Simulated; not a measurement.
In plane-wave PAW PBEsol, NiO in the nearly rock salt structure (R-3m) relaxes to a = 2.923 Å, c = 7.087 Å. Ni has 6 nearest neighbours from 2.06 Å (octahedral); O has 6 nearest neighbours from 2.06 Å (octahedral). Its formation energy from the elements is -59 kJ/mol of atoms, with no fitted shifts.

The Kohn–Sham gap is 0.72 eV (indirect). The electron mass is 0.90 mₑ (isotropic). The hole mass is 0.47, 0.93, 7.5 mₑ (principal values). The magnetic state found is antiferromagnetic.

The bulk modulus is 223 GPa. The elastic constants imply a Debye temperature near 532 K. Perturbation theory gives ε∞ = 22.1 (xx = yy), 22.8 (zz). Letting the ions move raises it to ε0 = 29.8 (xx = yy), 37.2 (zz). Born charges are Ni +2.31, O -2.31 e. Without the LO–TO term the highest mode at Γ lies at 432 cm⁻¹.

The cell lies within 0.08 Å of space group Fm-3m (rock salt), so the lower symmetry may be a remainder of the relaxation or due to the spin order. Symmetry was held in the PBEsol relaxation, as lowered by the spin order. The final state is antiferromagnetic, chosen from 5 collinear starts compared on coarse meshes (ties went to the first, and starts can fall back to one state), not a proven ground state. Textbook magnetic order: antiferromagnetic. No Hubbard U is applied. Point labels and valley counts follow the cell and symmetry of the run, lower than the named group. The references are the lowest solids computed at this level, not always the standard phases (solids in place of the gases).

Potentials: the later of the program's two PAW sets.
